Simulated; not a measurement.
A starting guess for Sn:

```yaml
crystal:
  lattice:
    - [-2.91590, 2.91590, 1.59095]
    - [2.91590, -2.91590, 1.59095]
    - [2.91590, 2.91590, -1.59095]
  atoms:
    - { symbol: Sn, position: [0.75000, 0.25000, 0.50000] }
    - { symbol: Sn, position: [0.00000, 0.00000, 0.00000] }
```

**Question.** What pressure does DFT-LDA with PAW potentials find here?

**Answer.** -1.9 GPa.

**Question.** Cell and atoms are relaxed under the start's symmetry. What changes?

**Answer.** The volume shrinks by 3.4 % and the energy changes by -6 meV/atom; space group I4_1/amd. Structure at the end of this first relaxation, on a 12×12×12 k-mesh:
```yaml
crystal:
  lattice:
    - [-2.88870, 2.88870, 1.56667]
    - [2.88870, -2.88870, 1.56667]
    - [2.88870, 2.88870, -1.56667]
  atoms:
    - { symbol: Sn, position: [0.75000, 0.25000, 0.50000] }
    - { symbol: Sn, position: [0.00000, 0.00000, 0.00000] }
```

The cell was relaxed with LDA under the symmetry of its start. Scalar-relativistic: spin–orbit coupling is off unless named, which matters more the heavier the elements.

Potentials: the later of the program's two PAW sets.
